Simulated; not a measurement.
A starting guess for Nb:

```xyz
1
Lattice="-1.6500 1.6500 1.6500 1.6500 -1.6500 1.6500 1.6500 1.6500 -1.6500" Properties=species:S:1:pos:R:3 pbc="T T T"
Nb     0.0000     0.0000     0.0000
```

**Question.** What pressure does PBE (plane waves, PAW) find here?

**Answer.** 1.8 GPa.

**Question.** Cell and atoms are relaxed under the start's symmetry. What changes?

**Answer.** The volume grows by 1.1 % and the energy changes by -1 meV/atom; space group Im-3m. Structure at the end of this first relaxation, on a 14×14×14 k-mesh:
```xyz
1
Lattice="-1.6560 1.6560 1.6560 1.6560 -1.6560 1.6560 1.6560 1.6560 -1.6560" Properties=species:S:1:pos:R:3 pbc="T T T"
Nb     0.0000     0.0000     0.0000
```

The PBE relaxation kept the symmetry of its start. No spin polarisation was allowed.

Potentials: the later of the program's two PAW sets.
